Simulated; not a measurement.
Input:

Input:
```yaml
crystal:
  lattice:
    - [0.0, 4.1181502436, 4.1181502436]
    - [4.1181502436, 0.0, 4.1181502436]
    - [4.1181502436, 4.1181502436, 0.0]
  atoms:
    - { symbol: Rb, position: [0.75, 0.75, 0.75] }
    - { symbol: Rb, position: [0.25, 0.25, 0.25] }
    - { symbol: Pd, position: [0.0, 0.0, 0.0] }
    - { symbol: F, position: [0.7696062111, 0.7696062111, 0.2303937889] }
    - { symbol: F, position: [0.2303937889, 0.2303937889, 0.7696062111] }
    - { symbol: F, position: [0.2303937889, 0.7696062111, 0.7696062111] }
    - { symbol: F, position: [0.7696062111, 0.2303937889, 0.2303937889] }
    - { symbol: F, position: [0.7696062111, 0.2303937889, 0.7696062111] }
    - { symbol: F, position: [0.2303937889, 0.7696062111, 0.2303937889] }
kpoints:
  mp_grid: { grid: [6, 6, 6] }
hamiltonian:
  xc: lda
  pseudopotentials: { kind: paw }
scf:
  occupations: { method: fixed }
elastic: { mode: relaxed_ion, stencil: two_point, amplitude: 0.005, f_tol: 0.0005 }
```

Output (shortened):

```
Pseudopotential: Rb, paw, valence charge 9
Pseudopotential: Pd, paw, valence charge 18
Pseudopotential: F, paw, valence charge 7
Functional definition: SPW92
Crystal: 9 atoms, lattice volume = 139.681 Å³
Basis set: ecut = 420 eV, 2733 PW (Γ)
Bands: 48, of which v1, the nominal top of the filled ones, is band 39 counted from 1 (38 counted from 0)
Symmetry: 48 space group operations
Space group: Fm-3m (ITA 225), of the structure as read, at distance tolerance 5.2e-5 Å
k-points: 16 of 216
SCF 1 converged in 12 iterations: F = -17951.134799 eV  dr2 = 1.58e-14
Crystal: 9 atoms, lattice volume = 138.982 Å³
Symmetry: 16 space group operations
k-points: 30 of 216
SCF 2 converged in 14 iterations: F = -17951.131982 eV  dr2 = 9.91e-15
relax step   1: F+E_penalty+E_count = -17951.13198187 eV  Δ(F+E_penalty+E_count) = +0.000e0 eV  max|allowed force component| = 2.072e-1 eV/Å  Δτ_max = 0.0000 Å  (14 SCF iters, accepted)
Crystal: 9 atoms, lattice volume = 138.982 Å³
SCF 3 converged in 11 iterations: F = -17951.133694 eV  dr2 = 6.43e-14
relax step   2: F+E_penalty+E_count = -17951.13369359 eV  Δ(F+E_penalty+E_count) = -1.712e-3 eV  max|allowed force component| = 6.190e-2 eV/Å  Δτ_max = 0.0064 Å  (11 SCF iters, accepted)
Crystal: 9 atoms, lattice volume = 138.982 Å³
SCF 4 converged in 10 iterations: F = -17951.133866 eV  dr2 = 1.89e-14
relax step   3: F+E_penalty+E_count = -17951.13386612 eV  Δ(F+E_penalty+E_count) = -1.725e-4 eV  max|allowed force component| = 1.610e-3 eV/Å  Δτ_max = 0.0027 Å  (10 SCF iters, accepted)
Crystal: 9 atoms, lattice volume = 138.982 Å³
SCF 5 converged in 8 iterations: F = -17951.133866 eV  dr2 = 1.23e-14
relax step   4: F+E_penalty+E_count = -17951.13386624 eV  Δ(F+E_penalty+E_count) = -1.182e-7 eV  max|allowed force component| = 1.295e-5 eV/Å  Δτ_max = 0.0001 Å  (8 SCF iters, accepted)
Crystal: 9 atoms, lattice volume = 138.982 Å³
SCF 6 converged in 2 iterations: F = -17951.133866 eV  dr2 = 5.05e-15
Crystal: 9 atoms, lattice volume = 140.379 Å³
SCF 7 converged in 14 iterations: F = -17951.132352 eV  dr2 = 2.13e-14
relax step   1: F+E_penalty+E_count = -17951.13235221 eV  Δ(F+E_penalty+E_count) = +0.000e0 eV  max|allowed force component| = 1.957e-1 eV/Å  Δτ_max = 0.0000 Å  (14 SCF iters, accepted)
Crystal: 9 atoms, lattice volume = 140.379 Å³
SCF 8 converged in 11 iterations: F = -17951.134162 eV  dr2 = 9.75e-14
relax step   2: F+E_penalty+E_count = -17951.13416200 eV  Δ(F+E_penalty+E_count) = -1.810e-3 eV  max|allowed force component| = 6.092e-3 eV/Å  Δτ_max = 0.0089 Å  (11 SCF iters, accepted)
Crystal: 9 atoms, lattice volume = 140.379 Å³
SCF 9 converged in 9 iterations: F = -17951.134164 eV  dr2 = 7.54e-15
relax step   3: F+E_penalty+E_count = -17951.13416370 eV  Δ(F+E_penalty+E_count) = -1.699e-6 eV  max|allowed force component| = 1.638e-4 eV/Å  Δτ_max = 0.0003 Å  (9 SCF iters, accepted)
Crystal: 9 atoms, lattice volume = 140.379 Å³
SCF 10 converged in 2 iterations: F = -17951.134164 eV  dr2 = 2.36e-15
Crystal: 9 atoms, lattice volume = 139.680 Å³
Symmetry: 8 space group operations
k-points: 46 of 216
SCF 11 converged in 12 iterations: F = -17951.134359 eV  dr2 = 2.94e-14
relax step   1: F+E_penalty+E_count = -17951.13435923 eV  Δ(F+E_penalty+E_count) = +0.000e0 eV  max|allowed force component| = 1.091e-2 eV/Å  Δτ_max = 0.0000 Å  (12 SCF iters, accepted)
Crystal: 9 atoms, lattice volume = 139.680 Å³
SCF 12 converged in 11 iterations: F = -17951.134403 eV  dr2 = 9.38e-14
relax step   2: F+E_penalty+E_count = -17951.13440282 eV  Δ(F+E_penalty+E_count) = -4.359e-5 eV  max|allowed force component| = 1.444e-2 eV/Å  Δτ_max = 0.0102 Å  (11 SCF iters, accepted)
Crystal: 9 atoms, lattice volume = 139.680 Å³
SCF 13 converged in 11 iterations: F = -17951.134479 eV  dr2 = 3.80e-14
relax step   3: F+E_penalty+E_count = -17951.13447864 eV  Δ(F+E_penalty+E_count) = -7.582e-5 eV  max|allowed force component| = 3.109e-3 eV/Å  Δτ_max = 0.0050 Å  (11 SCF iters, accepted)
Crystal: 9 atoms, lattice volume = 139.680 Å³
SCF 14 converged in 9 iterations: F = -17951.134485 eV  dr2 = 6.20e-14
relax step   4: F+E_penalty+E_count = -17951.13448493 eV  Δ(F+E_penalty+E_count) = -6.292e-6 eV  max|allowed force component| = 1.047e-4 eV/Å  Δτ_max = 0.0008 Å  (9 SCF iters, accepted)
Crystal: 9 atoms, lattice volume = 139.680 Å³
SCF 15 converged in 2 iterations: F = -17951.134485 eV  dr2 = 2.49e-14
Crystal: 9 atoms, lattice volume = 139.680 Å³
SCF 16 converged in 11 iterations: F = -17951.134359 eV  dr2 = 7.79e-14
relax step   1: F+E_penalty+E_count = -17951.13435924 eV  Δ(F+E_penalty+E_count) = +0.000e0 eV  max|allowed force component| = 1.091e-2 eV/Å  Δτ_max = 0.0000 Å  (11 SCF iters, accepted)
Crystal: 9 atoms, lattice volume = 139.680 Å³
SCF 17 converged in 11 iterations: F = -17951.134485 eV  dr2 = 2.32e-14
relax step   2: F+E_penalty+E_count = -17951.13448471 eV  Δ(F+E_penalty+E_count) = -1.255e-4 eV  max|allowed force component| = 4.591e-4 eV/Å  Δτ_max = 0.0046 Å  (11 SCF iters, accepted)
Crystal: 9 atoms, lattice volume = 139.680 Å³
SCF 18 converged in 2 iterations: F = -17951.134485 eV  dr2 = 9.02e-15
SCF converged after 12 iterations
Free energy (F): -17951.134799 eV
Harris-Foulkes:  -17951.134799 eV  (|F-HF|=3.64e-12)
Internal energy: -17951.134799 eV  (E = F + TS)
E sigma→0 (E₀):  -17951.134799 eV
Fermi energy:    3.326547 eV
--- Per-component energies (eV) ---
  E_band       = -756.499968
  E_kinetic    = 2122.183430
  E_local      = -8599.551657  (includes V_loc(G=0)·N_el)
  E_nonlocal   = 1030.288297
  E_hartree    = 3291.876520
  E_xc         = -892.529517
  E_vxc        = -1088.236396  (∫ρ·V_xc dr)
  E_paw        = -9789.353777  (= ΣΔE_a)
  E_vpaw       = -804.949082  (= ΣTr[D̂ρ^β])
  E_aug_tail   = 0.012407  (compensation charges beyond the density's cutoff)
  E_ewald      = -5115.963264
  E_core_change = 1.902762  (= ΣΔE_core)
  E_smearing   =  0.000000  (= −TS)
  E_closure    =  0.000000  (closes the sum)
  Σ components = -17951.134799   (vs F -17951.134799, Δ=0.00e0)
--- Forces (eV/Å), atoms counted from 1 ---
  atom   1  Rb     0.00000000     0.00000000     0.00000000
  atom   2  Rb     0.00000000     0.00000000     0.00000000
  atom   3  Pd     0.00000000     0.00000000     0.00000000
  atom   4  F      0.00000000     0.00000000     0.00001323
  atom   5  F      0.00000000     0.00000000    -0.00001323
  atom   6  F      0.00001323     0.00000000     0.00000000
  atom   7  F     -0.00001323     0.00000000     0.00000000
  atom   8  F      0.00000000     0.00001323     0.00000000
  atom   9  F      0.00000000    -0.00001323     0.00000000
  max |Σ_I F_I| component: 3.90e-18 eV/Å
--- Stress (GPa, compression-positive) ---
       -0.012365       0.000000       0.000000
        0.000000      -0.012365       0.000000
        0.000000       0.000000      -0.012365
  P = ⅓ Tr σ = -0.0124 GPa (-0.124 kbar)
--- Band table (eV; the first three rows and the last of 16) ---
  k-point 0: bands = ["-81.8414", "-47.5825", "-47.5825", "-47.5825", "-19.6366", "-19.4336", "-17.8106", "-17.5049", "-17.5049", "-17.3388", "-17.3388", "-17.3388", "-4.2556", "-4.2556", "-4.2556", "-3.7289", "-3.7289", "-3.7289", "-2.3319", "-2.3319", …
  k-point 1: bands = ["-81.8414", "-47.5825", "-47.5825", "-47.5825", "-19.6145", "-19.4390", "-17.8276", "-17.5134", "-17.5134", "-17.3508", "-17.3308", "-17.3308", "-4.1991", "-4.1991", "-4.1278", "-3.7368", "-3.7368", "-3.6777", "-2.3514", "-2.3514", …
  k-point 2: bands = ["-81.8414", "-47.5825", "-47.5825", "-47.5825", "-19.5602", "-19.4591", "-17.8631", "-17.5284", "-17.5284", "-17.3740", "-17.3167", "-17.3167", "-4.0627", "-4.0627", "-3.8230", "-3.7710", "-3.7710", "-3.5764", "-2.3932", "-2.3932", …
  k-point 15: bands = ["-81.8414", "-47.5825", "-47.5825", "-47.5825", "-19.5013", "-19.4728", "-17.9118", "-17.5842", "-17.5157", "-17.3419", "-17.3381", "-17.3117", "-3.8725", "-3.8324", "-3.7754", "-3.7021", "-3.6046", "-3.4748", "-2.5411", "-2.3728", …
--- Elastic constants: 2 strain directions × 2 members + reference (group order 48) ---
  dense FFT box of the reference and of every strained cell: 40×40×40
  strains applied: 11, 23; error gains: componentwise 1.00 (the most a stress slope's error grows in a printed constant), spectral 1.73 (1 for all six strains …
  C = ∂σ_k/∂η_j (tension-positive GPa; Voigt order 11 22 33 23 13 12):
        40.412     19.477     19.477      0.000      0.000      0.000
        19.477     40.412     19.477      0.000      0.000      0.000
        19.477     19.477     40.412      0.000      0.000      0.000
         0.000      0.000      0.000     12.035      0.000      0.000
         0.000      0.000      0.000      0.000     12.035      0.000
         0.000      0.000      0.000      0.000      0.000     12.035
  reference stress σ⁰ (GPa):      0.012      0.012      0.012      0.000      0.000      0.000
  moduli (Voigt/Reuss/Hill, GPa): K = 26.46/26.46/26.46   G = 11.41/11.35/11.38   E = 29.86   ν = 0.312
  mechanically stable: yes (min eigenvalue of sym C = 12.04 GPa)
  strain η (Voigt 11):  stress-route row diagonal C_11 = 40.41 GPa, energy-path curvature d²(F+E_count+ΔE)/dδ²/Ω₀ = 40.46 GPa
         δ    σ_11 (GPa)             F (eV)   n_scf  n_hpsi   n_pw
    -5.000e-3      -0.1915      -17951.1338662       2   10808   2736   relax 4 steps, max|allowed force component| 1.29e-5 eV/Å
     5.000e-3       0.2126      -17951.1341637       2   10835   2778   relax 3 steps, max|allowed force component| 1.64e-4 eV/Å
  strain η (Voigt 23):  stress-route row diagonal C_44 = 12.04 GPa, energy-path curvature d²(F+E_count+ΔE)/dδ²/Ω₀ = 12.32 GPa
         δ    σ_23 (GPa)             F (eV)   n_scf  n_hpsi   n_pw
    -5.000e-3      -0.0601      -17951.1344849       2   16620   2760   relax 4 steps, max|allowed force component| 1.05e-4 eV/Å
     5.000e-3       0.0602      -17951.1344847       2   16634   2760   relax 2 steps, max|allowed force component| 4.59e-4 eV/Å
```

Cost: very roughly 5 core-minutes on shared cores.

The first step of the workflow began from a Materials Project structure, measured or hypothetical; the Crystallography Open Database files this formula in space group No. 225, but the cells were not matched. Its standing as an ambient phase is unchecked. The cell was relaxed with LDA under the symmetry of its start; phonons on a q-mesh show no instability. The run is not spin-polarised. Scalar-relativistic: spin–orbit coupling is off unless named, which matters more the heavier the elements.

Potentials: the later of the program's two PAW sets.

The program is a plane-wave DFT code.
